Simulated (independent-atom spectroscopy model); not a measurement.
**Electron backscattering and penetration of Ce₄GdO₉**

Material: Ce₄GdO₉, density 6.909 g/cm³ (from a DFT-relaxed cell). Monte Carlo simulation with 6000 electron tracks, free-atom Dirac elastic cross sections and the Joy-Luo stopping power; no straggling, secondaries or channelling.

Beam tilt 70° from the normal.

```
beam (keV)  backscatter coefficient  mean exit energy / beam energy  depth holding 99 % of tracks (nm)  median deposition depth (nm)  radius holding 90 % of exits (nm)
         2                     0.58                            0.76                                 35                           6.9                                 23
         5                     0.60                            0.80                                130                            30                                 82
        10                     0.62                            0.82                                390                            93                                240
```

Run: 0.48 s of CPU time on 1 thread of Intel(R) Xeon(R) Processor @ 2.60GHz (shared host), peak memory 0.87 GiB.
